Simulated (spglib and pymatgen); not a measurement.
# CaTiO3 structure problem

```
CaTiO3
1.0
    5.46280     0.00000     0.00000
    0.00000     7.63636     0.00000
    0.00000     0.00000     5.37205
Ca Ti O
4 4 12
Cartesian
  2.96302   5.72727   2.73475
  2.49978   1.90909   2.63730
  5.23118   1.90909   0.04872
  0.23162   5.72727   5.32333
  2.73140   3.81818   0.00000
  0.00000   3.81818   2.68602
  0.00000   0.00000   2.68602
  2.73140   0.00000   0.00000
  2.62941   5.72727   0.41247
  2.83339   1.90909   4.95958
  0.10199   1.90909   3.09849
  5.36081   5.72727   2.27356
  4.31348   7.32968   4.24548
  1.14932   0.30668   1.12657
  3.88072   0.30668   1.55945
  1.58208   7.32968   3.81260
  1.58208   4.12486   3.81260
  3.88072   3.51150   1.55945
  1.14932   3.51150   1.12657
  4.31348   4.12486   4.24548
```

Problem. Give the reciprocal lattice vectors (with 2π) and the volume of the Brillouin zone.

Solution. rows in 1/Å:
```
1.1502  0.0000  0.0000
0.0000  0.8228  0.0000
0.0000  0.0000  1.1696
```

Zone volume 1.107 Å⁻³.

Problem. How many irreducible k-points remain of a Γ-centred 8×6×8 mesh, with time reversal?

Solution. 100 of 384.

The structure is the DFT-relaxed one (GGA, GGA+U or r2SCAN) of Materials Project entry mp-4019. (spglib and pymatgen; tolerance 0.01 Å.)
